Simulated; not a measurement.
GaAg₃: what symmetry allows forces and stress to be

```yaml
crystal:
  lattice:
    - [2.93787, 0.00000, 0.00000]
    - [-1.46893, 2.54427, 0.00000]
    - [0.00000, 0.00000, 9.11613]
  atoms:
    - { symbol: Ga, position: [0.66667, 0.33333, 0.00000] }
    - { symbol: Ag, position: [0.66667, 0.33333, 0.50000] }
    - { symbol: Ag, position: [0.33333, 0.66667, 0.24192] }
    - { symbol: Ag, position: [0.35102, 0.70204, 0.75808] }
```

The calculation used an electronic-structure code, DFT PBEsol, scalar-relativistic, plane waves, PAW.

Settings: cutoff 420 eV, Γ-centred mesh 15×15×4 on the computed 4-atom cell, Gaussian smearing of 0.10 eV; no spin polarisation.

This distorted cell has space group Cm, with 2 operations.

Q: Without a calculation: in which directions can each atom feel a force?

A: A force must be left unchanged by every operation that keeps its atom in place, so it lies in the space that those operations leave fixed. Atoms that the group maps onto each other feel forces of one size.
```
atom site symmetry operations at the site equivalent to atom allowed force (Cartesian)
 Ga1              m                       2                   1  in the plane normal to (1.00, 0.00, 0.00)
 Ag2              m                       2                   2  in the plane normal to (1.00, 0.00, 0.00)
 Ag3              m                       2                   3  in the plane normal to (1.00, 0.00, 0.00)
 Ag4              m                       2                   4  in the plane normal to (1.00, 0.00, 0.00)
```

That leaves 8 independent force components of 12, tied by 2 conditions that the forces sum to zero, so 6 remain. A relaxation in this cell that keeps the symmetry moves the atoms in these directions alone.

Q: And the stress tensor?

A: It must be invariant under the point group, which leaves 4 independent components: xz, xy vanish.

Q: Do the computed values obey this?

A: Yes. Forces (eV/Å):
```
Ga1  0.000  0.050  0.010
Ag2  0.000  0.052 -0.010
Ag3  0.000  0.005  0.008
Ag4  0.000 -0.107 -0.009
```

Stress (GPa, compression positive, xx yy zz yz xz xy): -3.33 -2.91 -3.40 0.04 0.00 0.00. The program imposes the same operations on density, forces and stress, so this confirms the analysis and is no independent test of the calculation.

The PBEsol single point behind this (4 atoms in its input) took 52 s (wall time) on one thread (processor not recorded). The program was a development build.
